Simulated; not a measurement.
Ti3AlC (anti-perovskite)

```
Ti3AlC
1.0
    8.21147     0.00000     0.00000
    4.10574     4.10574     0.00000
    0.00000     0.00000     4.10574
Ti Al C
6 2 2
Cartesian
 10.26434   2.05287   0.00000
  6.15860   2.05287   0.00000
  8.21147   2.05287   2.05287
  4.10574   2.05287   2.05287
  2.05287   0.00000   2.05287
  6.15860   0.00000   2.05287
  0.00000   0.00000   0.00000
  4.10574   0.00000   0.00000
 10.26434   2.05287   2.05287
  6.15860   2.05287   2.05287
```

The atoms are displaced by Q × the pattern below (from a DFPT mode at M = (0.5, 0.5, 0.0), largest move 1; Q in Å), at fixed cell. It is one choice among 2 degenerate patterns. (q is in reciprocal vectors of the primitive cell; the cell shown is doubled to hold the pattern.)

```
atom       x       y      z
----  ------  ------  -----
Ti1    0.000  -0.027  0.000
Ti2    0.000   0.027  0.000
Al7    0.038   0.000  0.000
Al8   -0.038   0.000  0.000
C9     0.000  -1.000  0.000
C10    0.000   1.000  0.000
```

Atoms not listed stay in place.

Computed with LDA (plane waves to 420 eV, PAW, scalar-relativistic). k mesh 11×11×11 (Γ-centred), Fermi-Dirac smearing 0.05 eV. The energy includes the smearing's −TS. With partly filled bands, energies and forces of such displacements shift with the k mesh and the smearing. This structure of Ti3AlC comes from the Materials Project and wasn't matched to a measured cell, so whether it has been observed is unchecked. Ti3AlC is run without spin polarisation. Ti3AlC was relaxed with its symmetry unable to fall. The zero of ΔE is the undisplaced structure.

```tsv
Q (Å)	ΔE (meV/cell)
-0.280	1633
-0.187	695
-0.093	168
0.000	0
0.093	168
0.187	695
0.280	1633
```

Task: Which DFPT wavenumber at M = (0.5, 0.5, 0.0) belongs to this mode?
A. 396 cm⁻¹
B. 656 cm⁻¹
C. 257 cm⁻¹
D. 132 cm⁻¹

Result: B, 656 cm⁻¹. The curvature of the scan gives 656 cm⁻¹

(A displaced cell: forces are minus the slopes of the energy, force constants its curvatures, and phonons follow from these.)
